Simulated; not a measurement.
The cell whose phonons are given is a generated cell of Rh: the first start was made by placing the elements on the sites of a structure type, and the end was not matched to a known phase here, so it may be hypothetical. Known forms of Rh include space group No. 225.

Phonons of a relaxed structure of Rh by density-functional perturbation theory (low response-accuracy setting, no LO–TO term) at Γ and zone-boundary points with q components 0 or ½ of the primitive reciprocal vectors. The numbers are results of PBEsol (plane waves to 420 eV, PAW, scalar-relativistic), not measurements. Γ-centred k-mesh 20×20×20, Fermi–Dirac smearing 0.05 eV. The values are rounded to 5 cm⁻¹; in metals and narrow-gap cells they move by 10 % and more with mesh and smearing.

```yaml
crystal:
  lattice:
    - [-2.36166, 2.36166, 1.34186]
    - [2.36166, -2.36166, 1.34186]
    - [2.36166, 2.36166, -1.34186]
  atoms:
    - { symbol: Rh, position: [0.75000, 0.25000, 0.50000] }
    - { symbol: Rh, position: [0.00000, 0.00000, 0.00000] }
```

Space group I4₁/amd (No. 141), AFLOW prototype A_tI4_141_a (A5, as in Sn).

```csv
q,wavenumbers (cm⁻¹; i marks imaginary)
Γ,"0 (×3), 150, 240 (×2)"
"N (½, 0, 0)","75i, 90, 110, 210, 225, 230"
"X (½, ½, 0)","40i (×2), 180 (×2), 195 (×2)"
"M (½, ½, ½)","40i (×2), 105 (×2), 255 (×2)"
```

Task: What do these wavenumbers say about the structure?

Result: It is dynamically unstable: imaginary modes at N (½, 0, 0) (75i cm⁻¹), X (½, ½, 0) (40i cm⁻¹), M (½, ½, ½) (40i cm⁻¹).

Task: The atoms are displaced along the most unstable mode at X (½, ½, 0) (one member of a degenerate set) (largest move 0.15 Å) and cell and atoms are relaxed. What results?

Result: The pattern moves Rh by 1.00 (largest amplitude of each element, relative to the largest of all) and lowers the symmetry to C222₁ (No. 20) in a cell of 4 atoms. On relaxation it does not go back: it reaches Cmcm (No. 63), 0.10 eV/atom below the parent; volume -1.6 %.

This relaxed cell, not the known face-centred cubic form of Rh, has the orthorhombic space group Cmcm (No. 63), Pearson symbol oS8. Cell: a = 2.6368 Å, b = 6.7519 Å, c = 6.6178 Å, α = β = γ = 90.00°. Rh1 on 4a has 8 Rh at 2.535–2.637 Å. Rh2 on 4c has 8 Rh at 2.535–2.637 Å. (Neighbours: up to the widest gap in distance over summed covalent radii, below 1.35, at either atom.)
(The calculation used a cell of 4 atoms; values per cell refer to that cell.)

The calculations were run without spin polarisation.
